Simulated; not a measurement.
Input file for the program:

Input:
```yaml
crystal:
  lattice:
    - [6.3069740358, 0.0, 0.0]
    - [0.0, 6.3069740358, 0.0]
    - [0.0, 0.0, 6.3069740358]
  atoms:
    - { symbol: Zn, position: [0.5, 0.5, 0.0] }
    - { symbol: Zn, position: [0.0, 0.5, 0.5] }
    - { symbol: Zn, position: [0.0, 0.0, 0.0] }
    - { symbol: Zn, position: [0.5, 0.0, 0.5] }
    - { symbol: Se, position: [0.1083085893, 0.8916914107, 0.3916914107] }
    - { symbol: Se, position: [0.8916914107, 0.1083085893, 0.6083085893] }
    - { symbol: Se, position: [0.3916914107, 0.1083085893, 0.8916914107] }
    - { symbol: Se, position: [0.6083085893, 0.8916914107, 0.1083085893] }
    - { symbol: Se, position: [0.6083085893, 0.6083085893, 0.6083085893] }
    - { symbol: Se, position: [0.3916914107, 0.3916914107, 0.3916914107] }
    - { symbol: Se, position: [0.8916914107, 0.3916914107, 0.1083085893] }
    - { symbol: Se, position: [0.1083085893, 0.6083085893, 0.8916914107] }
kpoints:
  mp_grid: { grid: [5, 5, 5] }
  band_path:
    path:
      - [[0.0, 0.0, 0.0], [0.0, 0.5, 0.0], [0.5, 0.5, 0.0], [0.0, 0.0, 0.0], [0.5, 0.5, 0.5], [0.0, 0.5, 0.0]]  # Γ-X-M-Γ-R-X
      - [[0.5, 0.5, 0.5], [0.5, 0.5, 0.0], [0.5, 0.0, 0.0]]  # R-M-X_1
      - [VBM, CBM]
    npoints: 16
hamiltonian:
  xc: r2scan
  pseudopotentials: { kind: paw }
scf:
  n_extra_bands: 24
  convergence: { dr2_threshold: 0.0000000001 }
  occupations: { method: fixed }
checkpoint: { write: static.run }
output:
  forces: true
  stress: true
  eigenvalues: true
  cutoff_correction: 700 eV
  dos:
    e_range: [-15.0, 12.0]
    de: 0.05
    nscf_kmesh: { grid: [7, 7, 7] }
    projected: { site_lists: { cell: [Se, Zn] } }
```

Output (shortened):

```
Pseudopotential: Zn, paw, valence charge 12
Pseudopotential: Se, paw, valence charge 16
Functional definition: r2SCAN
Crystal: 12 atoms, lattice volume = 250.878 Å³
Basis set: ecut = 500 eV, 6403 PW (Γ), exchange–correlation on 192×192×192 points (64 copies of the dense FFT grid, shifted against one another)
Bands: 112, of which v1, the nominal top of the filled ones, is band 88 counted from 1 (87 counted from 0)
Symmetry: 24 space group operations
Space group: Pa-3 (ITA 205), of the structure as read, at distance tolerance 6.3e-5 Å
k-points: 11 of 125
SCF iter   1: F=—  HF=-57132.864136 eV  |F-HF|=—  |Δ(HF+E_count)|=         —  Δρ=1.33e-2  dr2=2.06e-1  dr2_τ=2.80e-2  ethr=1.77e-3  ⟨swp⟩=4.5  Hψ=4032  notcnv=0  defer=225
preconditioner: auto → Resta (q_TF=auto, 2.572 Å⁻¹)
SCF iter   2: F=—  HF=-57132.882086 eV  |F-HF|=—  |Δ(HF+E_count)|=   1.80e-2  Δρ=3.14e-3  dr2=2.13e-2  dr2_τ=9.28e-4  ethr=1.17e-4  ⟨swp⟩=2.0  Hψ=1886  notcnv=0  defer=237
SCF iter   3: F=—  HF=-57132.879545 eV  |F-HF|=—  |Δ(HF+E_count)|=   2.54e-3  Δρ=3.31e-3  dr2=1.47e-2  dr2_τ=8.12e-5  ethr=1.21e-5  ⟨swp⟩=2.0  Hψ=1505  notcnv=0  defer=242
SCF iter   4: F=—  HF=-57132.879227 eV  |F-HF|=—  |Δ(HF+E_count)|=   3.18e-4  Δρ=3.89e-4  dr2=3.13e-4  dr2_τ=1.06e-5  ethr=8.36e-6  ⟨swp⟩=2.0  Hψ=1505  notcnv=0  defer=242
SCF iter   5: F=—  HF=-57132.879446 eV  |F-HF|=—  |Δ(HF+E_count)|=   2.19e-4  Δρ=2.00e-4  dr2=7.13e-5  dr2_τ=2.06e-6  ethr=1.78e-7  ⟨swp⟩=3.0  Hψ=2011  notcnv=0  defer=191
SCF iter   6: F=—  HF=-57132.879505 eV  |F-HF|=—  |Δ(HF+E_count)|=   5.94e-5  Δρ=4.78e-5  dr2=4.16e-6  dr2_τ=7.41e-8  ethr=4.05e-8  ⟨swp⟩=2.0  Hψ=1571  notcnv=0  defer=189
SCF iter   7: F=—  HF=-57132.879466 eV  |F-HF|=—  |Δ(HF+E_count)|=   3.90e-5  Δρ=1.03e-5  dr2=3.38e-7  dr2_τ=1.44e-8  ethr=2.37e-9  ⟨swp⟩=2.0  Hψ=2011  notcnv=0  defer=189
SCF iter   8: F=—  HF=-57132.879466 eV  |F-HF|=—  |Δ(HF+E_count)|=   5.46e-8  Δρ=3.02e-6  dr2=2.77e-8  dr2_τ=2.76e-10  ethr=1.92e-10  ⟨swp⟩=2.8  Hψ=1931  notcnv=0  defer=189
SCF iter  10: F=-57132.879466 eV  HF=-57132.879466 eV  |F-HF|=0.00e0  |Δ(HF+E_count)|=  3.06e-10  Δρ=9.38e-8  dr2=2.30e-11  dr2_τ=5.30e-13  ethr=1.00e-12  ⟨swp⟩=10.9  Hψ=6353  notcnv=0
SCF 1 converged in 10 iterations: F = -57132.879466 eV  dr2 = 2.30e-11
NSCF: frozen V_eff on 24 k-points
NSCF: frozen V_eff on 24 k-points
NSCF: frozen V_eff on 24 k-points
NSCF: frozen V_eff on 23 k-points
NSCF: frozen V_eff on 13 k-points
NSCF: frozen V_eff on 7 k-points
NSCF: frozen V_eff on 13 k-points
NSCF: frozen V_eff on 13 k-points
NSCF: frozen V_eff on 4 k-points
NSCF: frozen V_eff on 10 k-points
NSCF: frozen V_eff on 4 k-points
NSCF: frozen V_eff on 131 k-points
NSCF: frozen V_eff on 24 k-points
SCF converged after 10 iterations
Free energy (F): -57132.879466 eV
Harris-Foulkes:  -57132.879466 eV  (|F-HF|=0.00e0)
Internal energy: -57132.879466 eV  (E = F + TS)
E sigma→0 (E₀):  -57132.879466 eV
Estimated correction to a cutoff of 700 eV: -0.004908 eV
Fermi energy:    9.133261 eV
--- Per-component energies (eV) ---
  E_band       = -2945.071808
  E_kinetic    = 1469.742897
  E_local      = -25137.383540  (includes V_loc(G=0)·N_el)
  E_nonlocal   = -2276.214226
  E_hartree    = 12005.698813
  E_xc         = -1278.439388
  E_vxc        = -1054.215399  (∫ρ·V_xc dr)
  E_paw        = -22813.917009  (= ΣΔE_a)
  E_vpaw       = -10.329764  (= ΣTr[D̂ρ^β])
  E_aug_tail   = -0.001933  (compensation charges beyond the density's cutoff)
  E_vtau       = 51.932330  (kinetic-family band-sum trace: ∫τ·v_τ [+ j·A + Jᵃ·Aᵃ] dr)
  E_ewald      = -19087.516444
  E_core_change = -14.848637  (= ΣΔE_core)
  E_smearing   =  0.000000  (= −TS)
  E_closure    = 0.000000  (closes the sum)
  Σ components = -57132.879466   (vs F -57132.879466, Δ=0.00e0)
  [band-id]    e_kinetic+e_local+e_nonlocal+2·e_hartree+e_vxc+e_vpaw+e_augmentation_tail+e_vtau = -2945.072008   (vs E_band -2945.071808, Δ=-2.00e-4)
--- Forces (eV/Å), atoms counted from 1 ---
  atom   1  Zn     0.00000000     0.00000000     0.00000000
  atom   2  Zn     0.00000000     0.00000000     0.00000000
  atom   3  Zn     0.00000000     0.00000000     0.00000000
  atom   4  Zn     0.00000000     0.00000000     0.00000000
  atom   5  Se     0.00091983    -0.00091983    -0.00091983
  atom   6  Se    -0.00091983     0.00091983     0.00091983
  atom   7  Se    -0.00091983     0.00091983    -0.00091983
  atom   8  Se     0.00091983    -0.00091983     0.00091983
  atom   9  Se     0.00091983     0.00091983     0.00091983
  atom  10  Se    -0.00091983    -0.00091983    -0.00091983
  atom  11  Se    -0.00091983    -0.00091983     0.00091983
  atom  12  Se     0.00091983     0.00091983    -0.00091983
  max |Σ_I F_I| component: 1.12e-17 eV/Å
--- Stress (GPa, compression-positive) ---
       -0.005581       0.000000       0.000000
        0.000000      -0.005581       0.000000
        0.000000       0.000000      -0.005581
  P = ⅓ Tr σ = -0.0056 GPa (-0.056 kbar)
--- Band table (eV; the first three rows and the last of 11) ---
  k-point 0: bands = ["-39.9199", "-39.9199", "-39.9199", "-39.9195", "-39.8317", "-39.8312", "-39.8312", "-39.8312", "-39.8190", "-39.8190", "-39.8190", "-39.8186", "-39.8186", "-39.8184", "-39.8184", "-39.8184", "-39.7913", "-39.7913", "-39.7913", …
  k-point 1: bands = ["-39.9199", "-39.9199", "-39.9198", "-39.9195", "-39.8317", "-39.8312", "-39.8312", "-39.8312", "-39.8190", "-39.8190", "-39.8190", "-39.8187", "-39.8186", "-39.8184", "-39.8184", "-39.8184", "-39.7913", "-39.7913", "-39.7913", …
  k-point 2: bands = ["-39.9199", "-39.9199", "-39.9197", "-39.9196", "-39.8315", "-39.8314", "-39.8312", "-39.8312", "-39.8189", "-39.8189", "-39.8189", "-39.8188", "-39.8185", "-39.8185", "-39.8185", "-39.8185", "-39.7913", "-39.7913", "-39.7912", …
  k-point 10: bands = ["-39.9198", "-39.9198", "-39.9198", "-39.9197", "-39.8314", "-39.8313", "-39.8313", "-39.8313", "-39.8190", "-39.8190", "-39.8189", "-39.8189", "-39.8184", "-39.8184", "-39.8184", "-39.8184", "-39.7913", "-39.7913", "-39.7913", …
```

Cost: very roughly 9 core-minutes on shared cores.

The first step of the workflow began from a Materials Project structure, measured or hypothetical; the Crystallography Open Database copy checked does not list it. Its standing as an ambient phase is unchecked. The r²SCAN relaxation kept the symmetry of its start; whether a distortion lowers the energy is not shown. Spin–orbit coupling is left out wherever it is not named.

Potentials: the later of the program's two PAW sets.

The program is a plane-wave DFT code.
